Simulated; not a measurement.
Tl2S:
```
CELL_PARAMETERS angstrom
      5.28090     0.00000     0.00000
     -2.64045     4.57339     0.00000
      0.00000     0.00000     6.75230
ATOMIC_POSITIONS crystal
  S  0.33333 0.66667 0.25000
  S  0.66667 0.33333 0.75000
  Tl 0.00000 0.00000 0.00000
  Tl 0.00000 0.00000 0.50000
  Tl 0.66667 0.33333 0.25000
  Tl 0.33333 0.66667 0.75000
```

Relaxed with r²SCAN+D4. Special points in fractions of this cell's reciprocal vectors: Γ (0.000, 0.000, 0.000); M (0.500, 0.000, 0.000); K (0.333, 0.333, 0.000); A (0.000, 0.000, 0.500); L (0.500, 0.000, 0.500); H (0.333, 0.333, 0.500).

### Question
List the band energies nearest the Fermi level at these points for r²SCAN+D4 with spin–orbit coupling (plane waves, PAW).

### Answer
In eV from the Fermi level; about four levels below and three above (degenerate sets whole), none deeper than 8.9 eV; points with the same levels are listed once.

```csv
k,below,above
Γ,-1.41 -1.41 -1.07 -1.07,0.06 0.06 0.93 0.93
M,-1.63 -1.63 -0.03 -0.03,1.04 1.04 2.69 2.69
K,-0.41 -0.41 -0.38 -0.38,1.25 1.25 1.67 1.67
A,-1.34 -1.34 -1.34 -1.34,0.63 0.63 0.63 0.63
L,-1.47 -1.47 -1.47 -1.47,0.04 0.04 0.04 0.04
H,-0.09 -0.09 -0.09 -0.09,0.11 0.11 0.39 0.39
```

Space group P6_3/mmc. The workflow started from an entry of the Crystallography Open Database (COD), which files this formula under 2 space groups. Whether it is the stable phase at ambient conditions was not checked. The r²SCAN+D4 relaxation kept the symmetry of its start; whether a distortion lowers the energy is not shown. The volume moved by -39 % from the start of the relaxation. The volume fell by over 15 % from the filed cell, which may lack light atoms or belong to other conditions.

Potentials: the later of the program's two PAW sets.
